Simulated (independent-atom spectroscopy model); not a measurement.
Calculated thin-foil intensities (RBEB ionisation, xraylib yields and rates) for an ideal detector. Only a fixed set of main lines is modelled (Kα, Kβ; from Sc Lℓ, Lη, Lα, Lβ1-4,6,15, Lγ1-3; from Gd Mα and Mβ, which are rough), and Siegbahn partners within 80 eV are merged at their weighted mean. Lines under 0.5 % are left out. Conditions: 200 keV beam, spectrum up to 20 keV.

**Question.** Every element of the compound shows at least one peak. Which elements are present, and in what ratio?

| energy (keV) | relative intensity |
| --- | --- |
| 1.254 | 45.9 |
| 1.522 | 100.0 |
| 1.570 | 25.9 |
| 2.347 | 97.6 |
| 2.444 | 50.5 |
| 6.545 | 2.7 |
| 7.411 | 59.9 |
| 7.580 | 0.67 |
| 8.313 | 4.9 |
| 8.402 | 25.1 |
| 8.456 | 0.63 |
| 8.537 | 6.5 |
| 8.757 | 10.2 |
| 9.184 | 3.2 |
| 9.780 | 4.5 |
| 10.121 | 2.8 |
| 10.450 | 6.1 |
| 10.551 | 53.8 |
| 11.349 | 0.56 |
| 12.142 | 0.78 |
| 12.307 | 2.7 |
| 12.614 | 20.7 |
| 12.620 | 11.5 |
| 12.794 | 2.9 |
| 14.765 | 4.2 |
| 15.097 | 0.69 |
| 15.216 | 0.82 |

In this model the signal per atom, relative to the largest, is 0.459 for the peak at 1.254, 1.00 for the peak at 1.522, 0.976 for the peak at 2.347.

**Answer.** YbMgPb. Assignments: 1.254 Mg Kα1,2, 1.522 Yb Mα1,2, 1.570 Yb Mβ, 2.347 Pb Mα1,2, 2.444 Pb Mβ, 6.545 Yb Lℓ, 7.411 Yb Lα1,2, 7.580 Yb Lη, 8.313 Yb Lβ4, 8.402 Yb Lβ1, 8.456 Yb Lβ6, 8.537 Yb Lβ3, 8.757 Yb Lβ2,15, 9.184 Pb Lℓ, 9.780 Yb Lγ1, 10.121 Yb Lγ2,3, 10.450 Pb Lα2, 10.551 Pb Lα1, 11.349 Pb Lη, 12.142 Pb Lβ6, 12.307 Pb Lβ4, 12.614 Pb Lβ1, 12.620 Pb Lβ2,15, 12.794 Pb Lβ3, 14.765 Pb Lγ1, 15.097 Pb Lγ2, 15.216 Pb Lγ3. Intensity over signal per atom gives Mg 45.9/0.459 ≈ 100, Yb 100.0/1.00 ≈ 100, Pb 97.6/0.976 ≈ 100, in the ratio 1 : 1 : 1.
